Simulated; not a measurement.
TaP in space group I4_1md (No. 109; Ta on 4a, P on 4a), PBEsol in a plane-wave PAW code, all energies at zero smearing, with the estimated change up to a 700 eV cutoff added, with one set of potentials and settings (totals compare only within such a set). Cell of 4 atoms (2 Ta, 2 P): -21099.036 eV.

```csv
element,reference phase,E (eV/atom)
Ta,"Im-3m, 1 atoms in the cell",-9807.4091
P,"Cmce, 4 atoms in the cell",-740.0363
```

Formation energy per atom, worked out: (-21099.036 − 2×(-9807.4091) − 2×(-740.0363))/4 = -1.036 eV/atom (-100 kJ per mol of atoms), at 0 K, without zero-point energy or fitted corrections.

The workflow started from a Materials Project entry (that database holds measured and hypothetical structures alike); the Crystallography Open Database copy checked does not list it. COD files the formula under space group No. 141, so this cell is another polymorph or a model. Whether it is the stable phase at ambient conditions was not checked. Symmetry was held in the PBEsol relaxation; of distortions, only those at the zone centre were tested. The run is not spin-polarised. The references are the lowest solids computed at this level, not always the standard phases. Scalar-relativistic: spin–orbit coupling is off unless named, which matters more the heavier the elements.

Potentials: the earlier of the program's two PAW sets. The files were generated under PBE; for other functionals the program regenerates the frozen cores, and for LDA and PBEsol the local potential too.
